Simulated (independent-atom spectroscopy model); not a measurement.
Angle-resolved photoemission from 5 nm CuO on SrTiO₃

Simulated: angle-resolved photoelectron peak ratio of a uniform film on a substrate, with effective attenuation lengths from TPP-2M inelastic mean free paths (nominal band gaps) corrected for elastic scattering by the single-scattering albedo, Dirac-Hartree-Slater cross sections, magic-angle geometry in the dipole approximation. Angles are from the surface normal. Film CuO (5.89 g/cm³) on SrTiO₃ (5.12 g/cm³), photon energy 1486.7 eV, peaks Cu 2p3/2 (film) and Ti 2p3/2 (substrate).

Attenuation lengths: 0.965 nm for the film peak in the film, 1.62 nm for the substrate peak in the film and 1.69 nm in the substrate.

The ratio is R = R∞·[1 − exp(−d/(L_f cos θ))]/exp(−d/(L_s cos θ)), with L_f and L_s the first two lengths and R∞ = 4.940 the ratio of the bulk signals, which holds the third.

| emission angle (°) | film/substrate ratio |
| --- | --- |
| 0 | 108 |
| 10 | 114 |
| 20 | 133 |
| 30 | 176 |
| 40 | 280 |
